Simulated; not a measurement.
A: CdS (zinc blende), a = 5.927 Å, b = 5.927 Å, c = 5.927 Å, α = 90.00°, β = 90.00°, γ = 90.00°
B: Mg₂Si (antifluorite type, space group Fm-3m), a = b = c = 6.3647 Å, α = β = γ = 90.00°
C: CsSnBr3 (cubic perovskite), a = 5.8964 Å, b = 5.8964 Å, c = 5.8964 Å, α = 90.00°, β = 90.00°, γ = 90.00°

Scan: energy over volume and axial ratio (atoms clamped). All come from one method, each on a k mesh of its own. All were relaxed with their symmetry unable to fall. CsSnBr3 was held in its cubic perovskite phase, which is the one found at about room temperature and above; on cooling it distorts to lower symmetry.

Task: Order them by shear modulus C′ = (C11 − C12)/2 (fitted) (highest first) at the level PBE (plane waves to 420 eV, PAW, scalar-relativistic).

Result: B (46 GPa), C (18 GPa), A (10 GPa)

(A scan under strain: stresses follow from slopes of the energy per volume, elastic moduli from its curvatures.)
